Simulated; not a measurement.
RhPb:
```xyz
2
Lattice="3.3232 0.0000 0.0000 0.0000 3.3232 0.0000 0.0000 0.0000 3.3232" Properties=species:S:1:pos:R:3 pbc="T T T"
Pb     0.0000     0.0000     0.0000
Rh     1.6616     1.6616     1.6616
```

Relaxed with PBEsol. Special points in fractions of this cell's reciprocal vectors: Γ (0.000, 0.000, 0.000); X (0.000, 0.500, 0.000); M (0.500, 0.500, 0.000); R (0.500, 0.500, 0.500).

Q: List the band energies nearest the Fermi level at these points for PBEsol (plane waves, PAW).

A: In eV from the Fermi level; about four levels below and three above (degenerate sets whole), none deeper than 8.9 eV; points with the same levels are listed once.

```tsv
k	below	above
Γ	-3.02 -3.02 -1.18 -1.18 -1.18	2.83 2.83 2.83
X	-2.59 -2.59 -1.30 -0.18	8.12 8.12 8.57
M	-2.74 -1.67 -1.67 -0.50	0.43 2.87 7.27
R	-4.86 -4.86 -4.86 -0.45 -0.45	3.71 3.71 3.71
```

Space group Pm-3m (CsCl type). The cell is a constructed one: a structure type filled with these elements; neither database checked (COD, Materials Project) lists it. COD files the formula under space group No. 191, so this cell is another polymorph or a model. Whether it is the stable phase at ambient conditions was not checked. Symmetry was held in the PBEsol relaxation; of distortions, only those at the zone centre were tested. The run is not spin-polarised. Spin–orbit coupling is left out wherever it is not named.

Potentials: the earlier of the program's two PAW sets. The files were generated under PBE; for other functionals the program regenerates the frozen cores, and for LDA and PBEsol the local potential too.
